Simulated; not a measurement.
Given:

HfTe₂:
```
HfTe2
1.0
    1.94273     1.12164     6.84552
   -1.94273     1.12164     6.84552
    0.00000    -2.24327     6.84552
Hf Te
1 2
Cartesian
  0.00000   0.00000   0.00000
  0.00000   0.00000   5.04648
  0.00000   0.00000  15.49008
```

This is the PBE+D3(BJ)-relaxed structure.

Problem. All from PBE+D3(BJ) (plane waves, PAW), unless another level is named. Estimate the electronic character.

Solution. metallic (no gap).

Problem. And the density of states at the Fermi level?

Solution. 0.27 states/eV per atom (mean over ±0.08 eV).

Problem. Next, the formation energy from the elements (no fitted shifts)?

Solution. -0.79 eV/atom.

Space group R-3m. A made-up cell: these elements were put on the sites of a structure type; neither database checked (COD, Materials Project) lists it. Its standing as an ambient phase is unchecked. The cell was relaxed with PBE+D3(BJ) under the symmetry of its start; its stability against distortions is not shown here. No spin polarisation was allowed. The references are the lowest solids computed at this level, not always the standard phases. Spin–orbit coupling is left out wherever it is not named.

Potentials: the later of the program's two PAW sets.
